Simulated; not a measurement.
An input:

Input:
```yaml
crystal:
  lattice:
    - [3.454067843, 0.0, 0.0]
    - [-1.7270339215, 2.9913104984, 0.0]
    - [0.0, 0.0, 5.4271672825]
  atoms:
    - { symbol: Hg, position: [0.6666666667, 0.3333333333, 0.75] }
    - { symbol: Hg, position: [0.3333333333, 0.6666666667, 0.25] }
kpoints:
  mp_grid: { grid: [14, 14, 8] }
  band_path:
    path:
      - [[0.0, 0.0, 0.0], [0.5, 0.0, 0.0], [0.3333333333, 0.3333333333, 0.0], [0.0, 0.0, 0.0], [0.0, 0.0, 0.5], [0.5, 0.0, 0.5], [0.3333333333, 0.3333333333, 0.5], [0.0, 0.0, 0.5]]  # Γ-M-K-Γ-A-L-H-A
      - [[0.5, 0.0, 0.5], [0.5, 0.0, 0.0]]  # L-M
      - [[0.3333333333, 0.3333333333, 0.5], [0.3333333333, 0.3333333333, 0.0]]  # H-K
    npoints: 12
hamiltonian:
  xc: r2scan
  pseudopotentials: { kind: paw }
scf:
  n_extra_bands: 8
  convergence: { dr2_threshold: 0.0000000001 }
  occupations: { method: gaussian, width: 0.1 }
checkpoint: { write: metal.run }
output:
  forces: true
  stress: true
  eigenvalues: true
  cutoff_correction: 700 eV
  dos:
    e_range: [-15.0, 12.0]
    de: 0.05
    nscf_kmesh: { grid: [21, 21, 12] }
    projected: { site_lists: { cell: [Hg] } }
```

How many symmetry operations and irreducible k-points will the run report?

24 operations, 120 of 1568 k-points.

With a cutoff of 500 eV, how many plane waves at Γ?

1423.

It took roughly 50 core-seconds on shared server cores.

Space group P6_3/mmc (hcp (Mg type)). The first step of the workflow began from a Materials Project structure, measured or hypothetical; the Crystallography Open Database copy checked does not list it. It is not the usual solid phase (space group No. 166). Symmetry was held in the r²SCAN relaxation; whether a distortion lowers the energy is not shown. The substance is a gas or liquid at ambient conditions. Scalar-relativistic: spin–orbit coupling is off unless named, which matters more the heavier the elements.

Potentials: the later of the program's two PAW sets.

The program is a plane-wave DFT code.
